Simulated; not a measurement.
## Data sheet: Mo₂N (DFT)

Mo2N:
```yaml
crystal:
  lattice:
    - [-2.10689, 2.10689, 3.97561]
    - [2.10689, -2.10689, 3.97561]
    - [2.10689, 2.10689, -3.97561]
  atoms:
    - { symbol: Mo, position: [0.98927, 0.48927, 0.50000] }
    - { symbol: Mo, position: [0.23927, 0.23927, 0.00000] }
    - { symbol: Mo, position: [0.76073, 0.76073, 0.00000] }
    - { symbol: Mo, position: [0.51073, 0.01073, 0.50000] }
    - { symbol: N, position: [0.25000, 0.75000, 0.50000] }
    - { symbol: N, position: [0.50000, 0.50000, 0.00000] }
```

Space group I4_1/amd (No. 141), anti-anatase; conventional cell a = b = 4.2138 Å, c = 7.9512 Å, α = β = γ = 90.00°.

Method: plane-wave PAW PBEsol. Geometry: relaxed at this level of theory. Other levels are named where they apply.

**Cell and energy**

```
Property                                                      Result
-----------------------------------------------------  -------------
Volume per atom                                             11.77 Å³
Density                                                   9.69 g/cm³
Formation energy from the elements (no fitted shifts)  -0.40 eV/atom
```

**Electronic structure**

```
Property                                                                    Result
------------------------------------  --------------------------------------------
Electronic character                                             metallic (no gap)
Density of states at the Fermi level  0.78 states/eV per atom (mean over ±0.08 eV)
Gap with spin–orbit coupling                                       none (metallic)
```

**Mechanics**

```
Property                              Value
----------------------------------  -------
Bulk modulus (Birch–Murnaghan fit)  313 GPa
Pressure derivative B′                  4.8
```

**Phonons**

```
Property                                                Result
-----------------------------  -------------------------------
Highest zone-centre frequency                         641 cm⁻¹
Zone-centre stability          unstable, softest mode 39i cm⁻¹
```

The workflow started from a Materials Project entry (that database holds measured and hypothetical structures alike); the Crystallography Open Database files this formula in space group No. 141, but the cells were not matched. Its standing as an ambient phase is unchecked. The cell was relaxed with PBEsol under the symmetry of its start; of distortions, only those at the zone centre were tested, and some modes there are weakly imaginary. No spin polarisation was allowed. As this level gives no gap, phonon frequencies hold no LO–TO term and depend on the k-mesh and smearing (Fermi–Dirac, 0.1 eV here). The references are the lowest solids computed at this level, not always the standard phases (solids in place of the gases). Scalar-relativistic: spin–orbit coupling is off unless named, which matters more the heavier the elements.

Potentials: the earlier of the program's two PAW sets. The files were generated under PBE; for other functionals the program regenerates the frozen cores, and for LDA and PBEsol the local potential too.
